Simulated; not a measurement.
The relaxed structure here is a generated cell of Mg: the first start was made by placing the elements on the sites of a structure type, and the end was not matched to a known phase here, so it may be hypothetical. Known forms of Mg include space group No. 194.

One stationary structure of Mg. Calculation: r2SCAN (plane waves to 500 eV, PAW, scalar-relativistic).

```xyz
2
Lattice="-2.8809 2.8809 1.5066 2.8809 -2.8809 1.5066 2.8809 2.8809 -1.5066" Properties=species:S:1:pos:R:3 pbc="T T T"
Mg     0.0000     2.8809     0.7533
Mg     0.0000     0.0000     0.0000
```

Determine the symmetry and give the standard cell with its independent sites.

Space group I4₁/amd, origin choice 1 (No. 141); a = 5.7617 Å, b = 5.7617 Å, c = 3.0132 Å, α = 90.00°, β = 90.00°, γ = 90.00°

```json
[
 {"atom": "Mg", "site": "4a", "symmetry": "-4m2", "x": "0.0000", "y": "0.0000", "z": "0.0000"}
]
```

This is the AFLOW prototype A_tI4_141_a (A5, as in Sn).

Give the shortest distances between elements (the closest pairs, up to four, under 3.6 Å).

Mg–Mg 2.98 Å.

```json
{
  "volume_per_atom": "25.01 Å³",
  "band_gap": "no gap (metallic)",
  "Density of states at the Fermi level": "about 0.37 states/eV/atom (0.05 eV Fermi–Dirac broadening, 17×17×17 k-mesh)"
}
```

No spin polarisation in the result.

The run could not lose the symmetry of its start, so the end can be a saddle point.

All atoms sit on sites fixed by symmetry, so only the cell could relax.
